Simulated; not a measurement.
Does relaxation matter for the field gradients of SiC with Cd replacing C?

Start: a supercell of SiC (zinc blende type, F-43m) built from a structure deposited in the COD, with all atoms left at the host's positions.

```
Si Cd C
1.0
     0.00000    6.53700    6.53700
     6.53700    0.00000    6.53700
     6.53700    6.53700    0.00000
Si Cd C
27 1 26
Direct
  0.00000 0.00000 0.00000
  0.00000 0.00000 0.33333
  0.00000 0.00000 0.66667
  0.00000 0.33333 0.00000
  0.00000 0.33333 0.33333
  0.00000 0.33333 0.66667
  0.00000 0.66667 0.00000
  0.00000 0.66667 0.33333
  0.00000 0.66667 0.66667
  0.33333 0.00000 0.00000
  0.33333 0.00000 0.33333
  0.33333 0.00000 0.66667
  0.33333 0.33333 0.00000
  0.33333 0.33333 0.33333
  0.33333 0.33333 0.66667
  0.33333 0.66667 0.00000
  0.33333 0.66667 0.33333
  0.33333 0.66667 0.66667
  0.66667 0.00000 0.00000
  0.66667 0.00000 0.33333
  0.66667 0.00000 0.66667
  0.66667 0.33333 0.00000
  0.66667 0.33333 0.33333
  0.66667 0.33333 0.66667
  0.66667 0.66667 0.00000
  0.66667 0.66667 0.33333
  0.66667 0.66667 0.66667
  0.08333 0.08333 0.08333
  0.08333 0.08333 0.41667
  0.08333 0.08333 0.75000
  0.08333 0.41667 0.08333
  0.08333 0.41667 0.41667
  0.08333 0.41667 0.75000
  0.08333 0.75000 0.08333
  0.08333 0.75000 0.41667
  0.08333 0.75000 0.75000
  0.41667 0.08333 0.08333
  0.41667 0.08333 0.41667
  0.41667 0.08333 0.75000
  0.41667 0.41667 0.08333
  0.41667 0.41667 0.41667
  0.41667 0.41667 0.75000
  0.41667 0.75000 0.08333
  0.41667 0.75000 0.41667
  0.41667 0.75000 0.75000
  0.75000 0.08333 0.08333
  0.75000 0.08333 0.41667
  0.75000 0.08333 0.75000
  0.75000 0.41667 0.08333
  0.75000 0.41667 0.41667
  0.75000 0.41667 0.75000
  0.75000 0.75000 0.08333
  0.75000 0.75000 0.41667
  0.75000 0.75000 0.75000
```

Atoms are numbered from 1 in the order listed; like atoms form one site, named after its first atom.

Level of theory: DFT, PBE, plane waves and PAW, scalar-relativistic, 420 eV cutoff, Γ-centred 3×3×3 k-points, Fermi–Dirac smearing 0.01 eV, cell charge -2.

The largest force at the start is 14 eV/Å. Relaxing the ions at fixed cell moves them by 0.426 Å at most (atom 2, Si) and 0.121 Å rms.

| site | atom | moved (Å) | first shell before | first shell after | V_zz before (10²¹ V/m²) | η before |
| --- | --- | --- | --- | --- | --- | --- |
| Si1 | 1 | 0.426 | 1 Cd at 1.89 Å, 3 C at 1.89 Å | 3 C at 1.85 Å, 1 Cd at 2.31 Å | -6.00 | 0.00 |
| Si3 | 3 | 0.010 | 4 C at 1.89 Å | 4 C at 1.86–1.89 Å | -0.60 | 0.92 |
| Si5 | 5 | 0.006 | 4 C at 1.89 Å | 4 C at 1.87–1.89 Å | 0.35 | 0.61 |
| Si18 | 18 | 0.003 | 4 C at 1.89 Å | 4 C at 1.87–1.89 Å | -0.13 | 0.00 |
| Cd | 28 | 0.000 | 4 Si at 1.89 Å | 4 Si at 2.31 Å | 0.00 | – |
| C29 | 29 | 0.070 | 4 Si at 1.89 Å | 4 Si at 1.85–1.87 Å | -0.51 | 0.43 |
| C32 | 32 | 0.001 | 4 Si at 1.89 Å | 4 Si at 1.88–1.89 Å | 0.12 | 0.00 |
| C36 | 36 | 0.014 | 4 Si at 1.89 Å | 4 Si at 1.87–1.89 Å | 0.11 | 0.00 |
| C42 | 42 | 0.001 | 4 Si at 1.89 Å | 4 Si at 1.89 Å | 0.028 | 0.37 |

Question: What are V_zz and η after the relaxation?

Answer: 

```json
{"site": "Si1", "atom": "1", "V_zz after": "-1.94", "η after": "0.00", "change of V_zz": "+4.06"}
{"site": "Si3", "atom": "3", "V_zz after": "-1.34", "η after": "0.58", "change of V_zz": "-0.74"}
{"site": "Si5", "atom": "5", "V_zz after": "0.13", "η after": "0.96", "change of V_zz": "–"}
{"site": "Si18", "atom": "18", "V_zz after": "-0.29", "η after": "0.00", "change of V_zz": "-0.16"}
{"site": "Cd", "atom": "28", "V_zz after": "0.00", "η after": "–", "change of V_zz": "0.00"}
{"site": "C29", "atom": "29", "V_zz after": "0.75", "η after": "0.90", "change of V_zz": "–"}
{"site": "C32", "atom": "32", "V_zz after": "0.13", "η after": "0.00", "change of V_zz": "+0.01"}
{"site": "C36", "atom": "36", "V_zz after": "-0.10", "η after": "0.00", "change of V_zz": "-0.21"}
{"site": "C42", "atom": "42", "V_zz after": "-0.067", "η after": "0.86", "change of V_zz": "-0.09"}
```

The largest change of V_zz along a kept axis is on Si1, from -6.00 to -1.94. In per cent, |V_zz| changes by -68 on Si (all sites that start above 2). On Si3 V_xx and V_yy change places (or their axes turn by over 50°), so the two values of η hide a larger change. V_zz changes sign on C36 (same axis), C42 (same axis). On C29, Si5 the largest principal value lies along another axis in the second run, so the two V_zz can't be compared directly. Other sites without a gradient aren't listed.

The run isn't spin-polarised, and a state with spin may lie lower. The defect repeats with the cell of 54 atoms, so it feels its images: sites between two images don't show the values beside a lone defect, and zeros or small values of η there can come from the images' arrangement. A uniform background compensates the cell's charge. The defect cell has no gap above 0.1 eV on its mesh, so the values can hang on the smearing and the k-mesh. Without spin–orbit coupling (the program notes it for Cd) the gradients can shift by some per cent, and by up to a factor of two, as the program warns.
Before: The cell keeps the host's lattice, where the PBE pressure is 14 GPa (in a charged cell this depends on the convention for the mean potential). The neighbours have not yet relaxed around the defect (largest force 14 eV/Å), so the values at and beside it are those of a strained start, not of the defect in a real crystal.
After: The relaxation keeps the site symmetry -43m of the start, so the impurity can't leave its site; a distortion that would localise the partly filled state isn't explored. The cell keeps the host's lattice, where the PBE pressure is 8 GPa (in a charged cell this depends on the convention for the mean potential).

Of two timed runs behind this (inputs of 54 atoms), the shorter took 64 s of wall time and the longer 4.7 min, on one thread of Arm Neoverse V2. Launch command: `dft run input.yaml --threads 1 --pin off --max-ram 3072MiB --backend cpu --events-out ev --progress --plain --runs-dir out`. The machines were shared with other jobs. The program was a development build.
